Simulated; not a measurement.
A starting guess for TePt:

```xyz
4
Lattice="1.7239 -5.2420 0.0000 1.7239 5.2420 0.0000 0.0000 0.0000 4.3267" Properties=species:S:1:pos:R:3 pbc="T T T"
Te     1.7239    -1.4573     1.0817
Pt     1.7239    -4.3823     1.0817
Te     1.7239     1.4573     3.2450
Pt     1.7239     4.3823     3.2450
```

Task: What pressure and largest force component does plane-wave PAW PBEsol find here?

Result: 4.3 GPa and 0.92 eV/Å.

Task: Cell and atoms are relaxed under the start's symmetry. What changes?

Result: The volume grows by 3.1 % and the energy changes by -113 meV/atom; space group Cmcm. Structure at the end of this first relaxation, on a coarse k-mesh:
```xyz
4
Lattice="1.9681 -5.2746 0.0000 1.9681 5.2746 0.0000 0.0000 0.0000 3.8815" Properties=species:S:1:pos:R:3 pbc="T T T"
Te     1.9681    -1.5186     0.9704
Pt     1.9681    -4.2038     0.9704
Te     1.9681     1.5186     2.9111
Pt     1.9681     4.2038     2.9111
```

The start of the workflow was typed in or built on a structure type; neither database checked (COD, Materials Project) lists it. COD files the formula under space group No. 166, 194. Its standing as an ambient phase is unchecked. The cell was relaxed with PBEsol under the symmetry of its start; whether a distortion lowers the energy is not shown. The run is not spin-polarised. Spin–orbit coupling is left out wherever it is not named.

Potentials: the later of the program's two PAW sets.
